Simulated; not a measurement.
Input:

SrPt3P (antiperovskite phosphide, space group P4/nmm)

```yaml
crystal:
  lattice:
    - [5.77689, 0.00000, 0.00000]
    - [0.00000, 5.77689, 0.00000]
    - [0.00000, 0.00000, 5.39530]
  atoms:
    - { symbol: Pt, position: [0.50000, 0.00000, 0.14188] }
    - { symbol: Pt, position: [0.00000, 0.50000, 0.85812] }
    - { symbol: Pt, position: [0.75000, 0.75000, 0.50000] }
    - { symbol: Pt, position: [0.75000, 0.25000, 0.50000] }
    - { symbol: Pt, position: [0.25000, 0.25000, 0.50000] }
    - { symbol: Pt, position: [0.25000, 0.75000, 0.50000] }
    - { symbol: Sr, position: [0.50000, 0.50000, 0.00000] }
    - { symbol: Sr, position: [0.00000, 0.00000, 0.00000] }
    - { symbol: P, position: [0.50000, 0.00000, 0.72824] }
    - { symbol: P, position: [0.00000, 0.50000, 0.27176] }
```

The atoms are displaced by Q × the pattern below (from a DFPT mode at Γ, largest move 1; Q in Å), at fixed cell.

```json
[
 {"atom": "Pt1", "x": "0.000", "y": "0.000", "z": "0.117"},
 {"atom": "Pt2", "x": "0.000", "y": "0.000", "z": "0.117"},
 {"atom": "Pt3", "x": "0.706", "y": "-0.706", "z": "-0.051"},
 {"atom": "Pt4", "x": "0.706", "y": "0.706", "z": "-0.051"},
 {"atom": "Pt5", "x": "-0.706", "y": "0.706", "z": "-0.051"},
 {"atom": "Pt6", "x": "-0.706", "y": "-0.706", "z": "-0.051"},
 {"atom": "Sr7", "x": "0.000", "y": "0.000", "z": "0.163"},
 {"atom": "Sr8", "x": "0.000", "y": "0.000", "z": "0.163"},
 {"atom": "P9", "x": "0.000", "y": "0.000", "z": "-0.561"},
 {"atom": "P10", "x": "0.000", "y": "0.000", "z": "-0.561"}
]
```

Computed with PBEsol (plane waves to 420 eV, PAW, scalar-relativistic). k mesh 8×8×9 (Γ-centred), Fermi-Dirac smearing 0.05 eV. Energies are smeared free energies. With partly filled bands, energies and forces of such displacements shift with the k mesh and the smearing. Spin-orbit coupling is left out, though Pt is heavy. SrPt3P is run without spin polarisation. SrPt3P was relaxed with its symmetry unable to fall. ΔE is measured from the undisplaced structure.

The scan covers Q from -0.180 to 0.180 Å in 13 points.

Which space group does the distorted structure have?

P4mm (No. 99), lowered from P4/nmm.

Is the energy the same for equal positive and negative displacements?

Even: the same for both signs.

What is the energy change at Q = 0.180 Å?

1276 meV/cell.

What harmonic wavenumber does the curvature at Q = 0 give?

157 cm⁻¹.

(For displaced atoms, the force is minus the slope of the energy, and its curvature is a force constant, which sets phonon frequencies.)
